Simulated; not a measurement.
Density of states of a TiWC2 cell (elements on a rock salt lattice, relaxed), per eV and atom, broadened by Gaussian smearing of width 0.1 eV and averaged over bins of 0.4 eV, from 8 eV under the Fermi level at most up to where the solved bands end.

The calculation used an electronic-structure code, DFT PBE, scalar-relativistic, plane waves, PAW.

Settings: cutoff 420 eV, Γ-centred mesh 7×7×5 on the computed 20-atom cell, Gaussian smearing of 0.10 eV; no spin polarisation.

```
C Ti W
1.0
     2.17439    2.16100    4.35988
    -2.16049   -2.17639    4.36060
     6.53534   -4.37089    2.19818
C Ti W
10 5 5
Direct
  0.94996 0.74661 0.60103
  0.84982 0.25551 0.81122
  0.35320 0.75083 0.79588
  0.74935 0.75246 0.00112
  0.15100 0.74972 0.20074
  0.05447 0.24984 0.38908
  0.54816 0.74925 0.40464
  0.44661 0.24936 0.60157
  0.25358 0.24895 0.99923
  0.64907 0.24940 0.20181
  0.09548 0.49556 0.80149
  0.99989 0.00096 0.99994
  0.40013 0.99778 0.20108
  0.50209 0.50013 0.99935
  0.90352 0.50055 0.19635
  0.17846 0.01428 0.60333
  0.60747 0.01095 0.80462
  0.29029 0.48592 0.39831
  0.81094 0.01067 0.39951
  0.71405 0.47999 0.60239
```

| E − E_F (eV) | total | C 2p | W 5d | Ti 3d | C 2s |
| --- | --- | --- | --- | --- | --- |
| -7.85 | 0.128 | 0.055 | 0.040 | 0.008 | 0.007 |
| -7.45 | 0.186 | 0.081 | 0.059 | 0.012 | 0.012 |
| -7.05 | 0.249 | 0.112 | 0.079 | 0.017 | 0.014 |
| -6.65 | 0.313 | 0.145 | 0.099 | 0.023 | 0.011 |
| -6.25 | 0.436 | 0.209 | 0.140 | 0.032 | 0.013 |
| -5.85 | 0.496 | 0.246 | 0.166 | 0.032 | 0.013 |
| -5.45 | 0.636 | 0.309 | 0.239 | 0.044 | 0.014 |
| -5.05 | 0.799 | 0.390 | 0.286 | 0.076 | 0.014 |
| -4.65 | 0.818 | 0.419 | 0.239 | 0.115 | 0.013 |
| -4.25 | 0.765 | 0.366 | 0.199 | 0.164 | 0.013 |
| -3.85 | 0.680 | 0.317 | 0.144 | 0.189 | 0.011 |
| -3.45 | 0.670 | 0.318 | 0.109 | 0.220 | 0.007 |
| -3.05 | 0.538 | 0.259 | 0.094 | 0.169 | 0.006 |
| -2.65 | 0.340 | 0.176 | 0.059 | 0.094 | 0.004 |
| -2.25 | 0.242 | 0.129 | 0.049 | 0.057 | 0.002 |
| -1.85 | 0.183 | 0.097 | 0.043 | 0.038 | 0.001 |
| -1.45 | 0.253 | 0.115 | 0.079 | 0.050 | 0.002 |
| -1.05 | 0.328 | 0.119 | 0.125 | 0.070 | 0.005 |
| -0.65 | 0.336 | 0.095 | 0.146 | 0.082 | 0.005 |
| -0.25 | 0.294 | 0.074 | 0.127 | 0.082 | 0.004 |
| 0.15 | 0.308 | 0.069 | 0.124 | 0.102 | 0.005 |
| 0.55 | 0.421 | 0.078 | 0.161 | 0.165 | 0.006 |

The columns after the total are the largest Löwdin projections on the valence shells of the potentials, so they needn't add up, and the weight of a shell that a potential lacks goes to other orbitals. The cell has no gap on the mesh.

Spin-orbit coupling is left out, which matters for the bands of heavy elements.

Cost: 2 runs of about 15 core-minutes in all (earlier runs that led there not counted), on Intel Xeon Platinum 8259CL (Skylake/Cascade Lake) (shared hosts).